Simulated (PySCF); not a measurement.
**Data sheet of Cl3Se+ (SMILES Cl[Se+](Cl)Cl)**

```csv
quantity,value,level,conditions
highest occupied level,-16.26 eV,"M06-2X/def2-TZVPD, PySCF",[1]
highest occupied level,-13.83 eV,"PBE/def2-TZVPD, PySCF",[2]
highest occupied level,-15.14 eV,"PBE0/def2-TZVPD, PySCF",[2]
mean static polarisability,66.0 bohr³,"M06-2X/def2-TZVPD, PySCF",[1]
mean static polarisability,67.5 bohr³,"PBE/def2-TZVPD, PySCF",[2]
mean static polarisability,65.4 bohr³,"PBE0/def2-TZVPD, PySCF",[2]
orbital gap,8.42 eV,"M06-2X/def2-TZVPD, PySCF",[1]
orbital gap,4.19 eV,"PBE/def2-TZVPD, PySCF",[2]
orbital gap,6.40 eV,"PBE0/def2-TZVPD, PySCF",[2]
```

[1] gas phase, geometry PBE0-D3(BJ)/def2-SVP. [2] gas phase, geometry ωB97X-D3(BJ)/def2-SVP.

Read each number with its level of theory.
